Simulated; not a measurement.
A starting guess for PtSe$_{2}$:

```
CELL_PARAMETERS angstrom
      1.67496     0.96704     6.48518
     -1.67496     0.96704     6.48518
      0.00000    -1.93407     6.48518
ATOMIC_POSITIONS crystal
  Pt 0.00000 0.00000 0.00000
  Se 0.75230 0.75230 0.75230
  Se 0.58100 0.58100 0.58100
```

**Question.** What pressure and largest force component does plane-wave PAW PBE find here?

**Answer.** 5.6 GPa and 0.17 eV/Å.

**Question.** Cell and atoms are relaxed under the start's symmetry. What changes?

**Answer.** The volume grows by 4.9 % and the energy changes by -131 meV/atom; space group R3m. Structure at the end of this first relaxation, on a coarse k-mesh:
```
CELL_PARAMETERS angstrom
      1.84717     1.06646     5.59437
     -1.84717     1.06646     5.59437
      0.00000    -2.13292     5.59437
ATOMIC_POSITIONS crystal
  Pt 0.00042 0.00042 0.00042
  Se 0.75268 0.75268 0.75268
  Se 0.58020 0.58020 0.58020
```

The cell is a constructed one: a structure type filled with these elements; neither database checked (COD, Materials Project) lists it. COD files the formula under space group No. 164, so this cell is another polymorph or a model. Whether it is the stable phase at ambient conditions was not checked. Symmetry was held in the PBE relaxation; whether a distortion lowers the energy is not shown. The run is not spin-polarised. A crystal of weakly bound layers computed without a dispersion correction: the cell and the soft elastic constants depend strongly on that. Scalar-relativistic: spin–orbit coupling is off unless named, which matters more the heavier the elements.

Potentials: the later of the program's two PAW sets.
